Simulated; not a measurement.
Sn (beta-Sn type, space group I4_1/amd)

```
Sn
1.0
   -2.97355     2.97355     1.60610
    2.97355    -2.97355     1.60610
    2.97355     2.97355    -1.60610
Sn
2
Direct
  0.75000   0.25000   0.50000
  0.00000   0.00000   0.00000
```

In this cell atom 2 (Sn, nearest neighbour Sn at 3.080 Å; its periodic images, 3.21 Å or more away, move with it) is moved by u·(1.000, 0.000, 0.000) + v·(0.000, 1.000, 0.000); the rest is frozen.

Calculation: PBE (plane waves to 420 eV, PAW, scalar-relativistic). k mesh 13×13×13 (Γ-centred), Fermi-Dirac smearing 0.05 eV. With partly filled bands, energies and forces of such displacements shift with the k mesh and the smearing. Fu and Fv are the components of the force on the atom. Sn was relaxed with its symmetry unable to fall. The PAW data are the program's earlier set.

| Fv (eV/Å) | u = -0.460 | u = -0.230 | u = 0.000 | u = 0.230 | u = 0.460 |
|---|---|---|---|---|---|
| v = -0.460 | ___ | 2.16 | ___ | 2.16 | ___ |
| v = -0.230 | 0.55 | 0.77 | 0.82 | 0.77 | 0.55 |
| v = 0.000 | 0.00 | 0.00 | 0.00 | 0.00 | 0.00 |
| v = 0.230 | -0.55 | -0.77 | -0.82 | -0.77 | -0.55 |
| v = 0.460 | ___ | -2.16 | ___ | -2.16 | ___ |

### Question
Fill in the missing entries.

### Answer

- v = -0.460, u = -0.460: 1.66
- v = -0.460, u = 0.000: 2.33
- v = -0.460, u = 0.460: 1.66
- v = 0.460, u = -0.460: -1.66
- v = 0.460, u = 0.000: -2.33
- v = 0.460, u = 0.460: -1.66

(For displaced atoms, the force is minus the slope of the energy, and its curvature is a force constant, which sets phonon frequencies.)
